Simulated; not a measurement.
EuSe:
```xyz
2
Lattice="0.0000 3.0546 3.0546 3.0546 0.0000 3.0546 3.0546 3.0546 0.0000" Properties=species:S:1:pos:R:3 pbc="T T T"
Eu     0.0000     0.0000     0.0000
Se     3.0546     3.0546     3.0546
```
Starting moments (μB, in the order of the atoms Eu Se): 7.1 -0.1.

Relaxed with PBE. Special points in fractions of this cell's reciprocal vectors: Γ (0.000, 0.000, 0.000); X (0.500, 0.000, 0.500); U (0.625, 0.250, 0.625); K (0.375, 0.375, 0.750); L (0.500, 0.500, 0.500); W (0.500, 0.250, 0.750).

### Question
List the band energies nearest the Fermi level at these points for PBE (plane waves, PAW).

### Answer
In eV from the Fermi level; about four levels below and three above (degenerate sets whole), none deeper than 8.9 eV; points with the same levels are listed once.

```
k                            below                above
---  -----------------------------  -------------------
Γ ↑        -0.38 -0.24 -0.24 -0.24       0.12 0.12 0.12
X ↑  -0.30 -0.30 -0.26 -0.07 -0.07       2.94 2.99 4.30
U ↑        -0.30 -0.29 -0.26 -0.19       0.84 3.68 3.83
L ↑        -0.28 -0.28 -0.25 -0.24  2.74 3.28 3.47 3.47
W ↑  -0.31 -0.31 -0.27 -0.26 -0.22       1.99 1.99 3.32
Γ ↓              -2.22 -2.22 -2.22  1.30 1.82 1.82 1.82
X ↓        -3.64 -2.68 -2.68 -0.10       3.60 3.89 4.19
U ↓              -3.76 -3.53 -3.08       1.19 3.78 4.07
L ↓              -5.00 -3.45 -3.45       2.71 4.04 4.04
W ↓              -3.72 -3.38 -3.38       2.31 2.31 3.98
```

Space group Fm-3m (rock salt). The workflow started from an entry of the Crystallography Open Database (COD). Its standing as an ambient phase is unchecked. The PBE relaxation kept the symmetry of its start; its stability against distortions is not shown here. Spin order of the final state: ferromagnetic, chosen from 3 collinear starts compared on coarse meshes (ties went to the first, and starts can fall back to one state), not a proven ground state. Caveat: open 4f shells can settle in a state that is not the lowest. No Hubbard U is applied. Real EuSe is a magnetic semiconductor; the missing gap here is a failure of PBE without U, not a property of the compound. Spin–orbit coupling is left out wherever it is not named.

Potentials: the later of the program's two PAW sets.
